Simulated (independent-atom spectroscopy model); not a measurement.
**X-ray reflectivity of WO₃ / InP**

Simulated: specular X-ray reflectivity by Parratt recursion with Névot-Croce roughness and Henke factors; no beam divergence or background; θ is the grazing angle of incidence, not 2θ. Photon energy 8047.8 eV; layers from the top.

```
layer  density (g/cm³)  thickness (nm)  roughness of its top (nm)
  WO₃              6.3            4.43                       0.71
  InP             4.81       substrate                       0.85
```

(θ (°), log₁₀ R): (0.100, -0.02), (0.150, -0.03), (0.200, -0.05), (0.250, -0.08), (0.300, -0.29), (0.350, -0.83), (0.400, -1.17), (0.450, -1.44), (0.500, -1.68), (0.550, -1.90), (0.600, -2.11), (0.650, -2.32), (0.700, -2.53), (0.750, -2.73), (0.800, -2.93), (0.850, -3.13), (0.900, -3.32), (0.950, -3.49), (1.000, -3.64), (1.050, -3.78), (1.100, -3.89), (1.150, -4.00), (1.200, -4.09), (1.250, -4.18), (1.300, -4.28), (1.350, -4.38), (1.400, -4.48), (1.450, -4.60), (1.500, -4.72), (1.550, -4.85), (1.600, -4.99), (1.650, -5.13), (1.700, -5.28), (1.750, -5.43), (1.800, -5.58), (1.850, -5.73), (1.900, -5.88), (1.950, -6.02), (2.000, -6.15), (2.050, -6.28), (2.100, -6.40), (2.150, -6.52), (2.200, -6.64), (2.250, -6.77), (2.300, -6.89), (2.350, -7.02), (2.400, -7.16), (2.450, -7.30), (2.500, -7.44), (2.550, -7.59)

The reflectivity stays below one half from 0.35° on. Away from its ends the grid shows no minima deeper than 0.02 in log₁₀ R, and log₁₀ R is -7.6 at 2.55°.
